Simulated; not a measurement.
# Calculated with an electronic-structure code: EuCl₂, settings compared

Input:

```yaml
crystal:
  lattice:
    - [3.48485729, 3.48485729, 0.0]
    - [-3.48485729, 3.48485729, 0.0]
    - [0.0, 0.0, 6.96971457]
  atoms:
    - { symbol: Eu, position: [0.0, 0.0, 0.0], spin: 6.9 }
    - { symbol: Eu, position: [0.5, 0.5, 0.5], spin: 6.9 }
    - { symbol: Cl, position: [0.5, 0.0, 0.25] }
    - { symbol: Cl, position: [0.0, 0.5, 0.75] }
    - { symbol: Cl, position: [0.5, 0.0, 0.75] }
    - { symbol: Cl, position: [0.0, 0.5, 0.25] }
kpoints:
  mp_grid: { grid: [4, 4, 3], shift: [0, 0, 0] }
magnetization:
  spin_polarized: true
scf:
  occupations: { method: gaussian, width: 0.0383 }
hamiltonian:
  pseudopotentials: { kind: paw }
  xc: pbe
  hubbard:
    projectors: all-electron-ortho-atomic
    sites: [{ species: Eu, l: f, u_eff: 2.81 }]
basis:
  ecutwfc: 420
output:
  forces: true
  stress: true
  eigenvalues: true
relax:
  max_steps: 40
  cell: {}
```

Launch command:

```bash
dft run input.yaml --threads 1 --pin off --max-ram 2560MiB --backend cpu --events-out ev --progress --plain --runs-dir out
```

Origin of the cell: a known structure type with other elements, at an estimated volume, so it need not be a known compound.

Output of this run (shortened):

```
SCF iter   1: F=—  HF=-21861.671884 eV  Δρ=2.29e-1  dr2=6.53e0  dr2_m=6.15e1  M=14.000 μB ∫|m|=14.470 μB
SCF iter   2: F=—  HF=-21848.004963 eV  Δρ=4.14e-2  dr2=1.76e0  dr2_m=1.18e0  M=14.000 μB ∫|m|=14.267 μB  defer=93
SCF iter   3: F=—  HF=-21853.110947 eV  Δρ=8.46e-3  dr2=3.20e-1  dr2_m=1.63e-2  M=14.000 μB ∫|m|=14.205 μB  defer=99
SCF iter   4: F=—  HF=-21858.438705 eV  Δρ=4.81e-3  dr2=4.79e-2  dr2_m=1.57e-2  M=14.000 μB ∫|m|=14.191 μB  defer=112
SCF iter   5: F=—  HF=-21862.260978 eV  Δρ=4.62e-3  dr2=1.73e-2  dr2_m=1.35e-2  M=14.000 μB ∫|m|=14.178 μB  defer=112
[… 3 lines left out …]
SCF iter   9: F=—  HF=-21865.180513 eV  Δρ=2.78e-4  dr2=1.08e-4  dr2_m=6.31e-5  M=14.000 μB ∫|m|=14.158 μB  defer=114
SCF iter  10: F=—  HF=-21865.180765 eV  Δρ=7.32e-5  dr2=2.81e-5  dr2_m=3.30e-6  M=14.000 μB ∫|m|=14.158 μB  defer=114
SCF iter  11: F=—  HF=-21865.180850 eV  Δρ=1.06e-5  dr2=1.83e-6  dr2_m=5.57e-9  M=14.000 μB ∫|m|=14.158 μB  defer=114
SCF iter  12: F=—  HF=-21865.180854 eV  Δρ=3.97e-6  dr2=1.30e-7  dr2_m=3.97e-9  M=14.000 μB ∫|m|=14.158 μB  defer=114
SCF iter  13: F=-21865.180855 eV  HF=-21865.180855 eV  Δρ=6.83e-7  dr2=1.13e-9  dr2_m=9.48e-11  M=14.000 μB ∫|m|=14.158 μB
relax step   1: F+E_penalty+E_count = -21865.180855 eV  Δ(F+E_penalty+E_count) = +0.000e0 eV  max|allowed force component| = 4.192e-18 eV/Å  Δτ_max = 0.0000 Å  P = +0.604 GPa  Ω = 169.284 Å³ […]
relax step   2: F+E_penalty+E_count = -21865.185267 eV  Δ(F+E_penalty+E_count) = -4.413e-3 eV  max|allowed force component| = 9.686e-18 eV/Å  Δτ_max = 0.0000 Å  P = -0.018 GPa  Ω = 172.242 Å³ […]
relax step   3: F+E_penalty+E_count = -21865.186160 eV  Δ(F+E_penalty+E_count) = -8.928e-4 eV  max|allowed force component| = 5.349e-18 eV/Å  Δτ_max = 0.0000 Å  P = -0.018 GPa  Ω = 172.242 Å³  stress off target by 1.78e-2 GPa […]
WARN: a single-point calculation of the run's input, under the relaxation's own `scf.mixing.negative_modes` where the relaxation goes by `scf.lower_state_search: light` itself or types `scf.m […]
SCF 1 converged in 13 iterations: F = -21865.186160 eV  dr2 = 1.85e-9
SCF converged after 6 iterations
Magnetization: 14.0000 μB (38.0000 up, 24.0000 down)
Absolute magnetization: 14.1585 μB (∫|ρ↑−ρ↓|, with the PAW one-centre terms)
Spin contamination: 0.0124 ħ² per cell (⟨S²⟩ above its minimum at these occupations)
Per-site moments (μB) at R_I (Å): [(6.895113, 1.252124), (6.895113, 1.252124), (-0.014591, 1.252124), (-0.014591, 1.252124), (-0.014591, 1.252124), (-0.014591, 1.252124)]
Free energy (F): -21865.186160 eV
Harris-Foulkes:  -21865.186160 eV  (|F-HF|=5.46e-11)
Internal energy: -21865.186160 eV  (E = F + TS)
E sigma→0 (E₀):  -21865.186160 eV
Fermi energy:    7.813859 eV
--- Per-component energies (eV) ---
  E_band       = -182.489675
  E_kinetic    = 1341.366400
  E_local      = -5622.327228  (includes V_loc(G=0)·N_el)
  E_nonlocal   = 1082.826551
  E_hartree    = 2187.594278
  E_xc         = -781.499304
  E_vxc        = -891.923698  (∫ρ·V_xc dr)
  E_hubbard    = 0.072767  (on-site DFT+U / exact-exchange correction)
  E_vhub       = -19.548235  (the Hubbard potential's part of the band-sum identity)
  E_paw        = -15425.007075  (= ΣΔE_a)
  E_vpaw       = -448.072186  (= ΣTr[D̂ρ^β])
  E_aug_tail   = 0.000362  (compensation charges beyond the density's cutoff)
  E_ewald      = -4648.212912
  E_smearing   = -0.000000  (= −TS)
  Σ components = -21865.186160   (vs F -21865.186160, Δ=0.00e0)
--- Forces (eV/Å), atoms counted from 1 ---
  atom   1  Eu     0.000000    -0.000000     0.000000
  atom   2  Eu     0.000000    -0.000000     0.000000
  atom   3  Cl    -0.000000    -0.000000    -0.000000
  atom   4  Cl    -0.000000    -0.000000    -0.000000
  atom   5  Cl     0.000000    -0.000000    -0.000000
  atom   6  Cl     0.000000    -0.000000    -0.000000
  max |Σ_I F_I| component: 1.21e-17 eV/Å
--- Stress (GPa, compression-positive) ---
       -0.017637       0.000000      -0.000000
       -0.000000      -0.017637       0.000000
       -0.000000       0.000000      -0.017777
  P = ⅓ Tr σ = -0.0177 GPa (-0.177 kbar)
--- Relaxed structure (2 steps of the walk, 2 accepted, 1 SCFs on fresh bases) ---
  F+E_penalty+E_count = -21865.186160 eV   max|allowed force component| = 5.349e-18 eV/Å   (the final SCF, on the basis selected at the relaxed cell)
  cell:  # Å, volume = 172.2418 Å³
    - [3.504949, 3.504949, 0.0]
    - [-3.504949, 3.504949, 0.0]
    - [0.0, 0.0, 7.010439]
  atoms:
    - { symbol: Eu, position: [0.0, 0.0, 0.0] }
    - { symbol: Eu, position: [0.500000, 0.500000, 0.5] }
    - { symbol: Cl, position: [0.500000, 0.0, 0.25] }
    - { symbol: Cl, position: [0.0, 0.500000, 0.75] }
    - { symbol: Cl, position: [0.500000, 0.0, 0.75] }
    - { symbol: Cl, position: [0.0, 0.500000, 0.25] }
```

The same input was run again with these changes:

1. `basis.xc_grid` default → 1; `relax.f_tol` default → 0.05; `relax.max_displacement` default → 0.5; `scf.algorithm` default → direct_min
2. `scf.convergence.dr2_threshold` default → 1.0e-05
3. `basis.ecutwfc` 420 → "25.7 Ry"; `basis.ecutrho_ratio` default → 6; `scf.algorithm` default → density_mixing
4. `magnetization` { spin_polarized: true } → default (starts: off); `scf.initial_density.chi_scale` default → 0.1; `basis.ecutwfc` 420 → "400 eV"; typed moments: none

| run | end | SCF iterations | volume (Å³/atom) | max force component (eV/Å) | gap on mesh (eV) | moment (μB) | ΔE(σ→0) (meV/atom) |
| --- | --- | --- | --- | --- | --- | --- | --- |
| base | converged | 40 | 28.71 | 0.000 | 2.49 | 14.00 | 0 |
| 1 | converged | 43 | 28.71 | 0.000 | 2.49 | 14.00 | -0.02 |
| 2 | converged | 34 | 28.71 | 0.000 | 2.49 | 14.00 | 0.00 |
| 3 | converged | 48 | 28.67 | 0.000 | 2.48 | 14.00 | 2.30 |
| 4 | converged | 89 | 26.91 | 0.000 | none | – | 2897.31 |

Energies are compared only where functional, datasets, charge and starting cell are the same.


Not properties of the system: run 4 (too coarse or loose: spin switched off).

Caveats of the base run: no spin-orbit coupling, though heavy elements are present; one start, so the magnetic state may not be the lowest; the end state was compared with a single point and may differ; the relaxation held the start's symmetry, so the end may be a saddle point.

Run 2: the SCF threshold is loose for forces.
Run 3: the cutoff lies below the datasets' advice.
Run 4: no spin polarisation, so a magnetic state may lie lower; the cutoff lies below the datasets' advice; the k mesh is coarse if the cell is a metal.

Time of the base run: 75 s on 1 thread of Arm Neoverse V1, with other jobs on the host, peak memory 0.6 GiB, from the program's own first density.
